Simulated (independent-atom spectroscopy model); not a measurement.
**X-ray reflectivity of C / SiC**

Simulated: specular X-ray reflectivity by Parratt recursion with Névot-Croce roughness and Henke factors; no beam divergence or background; θ is the grazing angle of incidence, not 2θ. Photon energy 10000 eV; layers from the top.

```tsv
layer	density (g/cm³)	thickness (nm)	roughness of its top (nm)
C	2.11	25.6	0.23
SiC	3.21	substrate	0.8
```

| θ (°) | log₁₀ R |
| --- | --- |
| 0.08 | 0.00 |
| 0.11 | 0.00 |
| 0.14 | 0.00 |
| 0.17 | 0.00 |
| 0.2 | -0.08 |
| 0.23 | -0.81 |
| 0.26 | -2.29 |
| 0.29 | -1.97 |
| 0.32 | -1.75 |
| 0.35 | -2.11 |
| 0.38 | -3.13 |
| 0.41 | -2.73 |
| 0.44 | -2.46 |
| 0.47 | -2.67 |
| 0.5 | -3.34 |
| 0.53 | -3.44 |
| 0.56 | -3.03 |
| 0.59 | -3.06 |
| 0.62 | -3.47 |
| 0.65 | -3.97 |
| 0.68 | -3.58 |
| 0.71 | -3.44 |
| 0.74 | -3.63 |
| 0.77 | -4.11 |
| 0.8 | -4.10 |
| 0.83 | -3.83 |
| 0.86 | -3.85 |
| 0.89 | -4.15 |
| 0.92 | -4.45 |
| 0.95 | -4.24 |
| 0.98 | -4.13 |
| 1.01 | -4.26 |
| 1.04 | -4.56 |
| 1.07 | -4.61 |
| 1.1 | -4.44 |
| 1.13 | -4.44 |
| 1.16 | -4.63 |
| 1.19 | -4.82 |
| 1.22 | -4.76 |
| 1.25 | -4.68 |

The reflectivity stays below one half from 0.23° on. Away from its ends the grid shows 8 minima deeper than 0.02 in log₁₀ R, and log₁₀ R is -4.7 at 1.25°.
